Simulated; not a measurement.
Values for one crystal, relaxed and computed with an electronic-structure code at the LDA level (PAW); other levels are named.

* **Volume per atom**: 13.72 Å³
* **Electronic character**: metallic (no gap)
* **Highest zone-centre frequency**: 692 cm⁻¹
* **Zone-centre stability**: unstable, softest mode 409i cm⁻¹
* **Bulk modulus (Birch–Murnaghan fit)**: 21.0 GPa
* **Pressure derivative B′**: 12.0
* **Density of states at the Fermi level**: 0.20 states/eV per atom (mean over ±0.08 eV)

**Question.** Which of these materials gives this?
(A) WC, rock salt
(B) WC2, P6_3/mmc (W on 2c, C on 4f)
(C) WC, P-6m2 (W on 1a, C on 1f)
(D) WN, P-6m2 (N on 1a, W on 1d)

**Answer.** B, WC2, P6_3/mmc (W on 2c, C on 4f)

The start of the workflow was typed in or built on a structure type; neither database checked (COD, Materials Project) lists it. Its standing as an ambient phase is unchecked. Symmetry was held in the LDA relaxation. The run is not spin-polarised. Its formation energy is positive at this level, so the cell may be metastable or incomplete. A crystal of weakly bound layers computed without a dispersion correction: the cell and the soft elastic constants depend strongly on that. As this level gives no gap, phonon frequencies hold no LO–TO term and depend on the k-mesh and smearing (Fermi–Dirac, 0.1 eV here). Scalar-relativistic: spin–orbit coupling is off unless named, which matters more the heavier the elements.

Potentials: the earlier of the program's two PAW sets. The files were generated under PBE; for other functionals the program regenerates the frozen cores, and for LDA and PBEsol the local potential too.
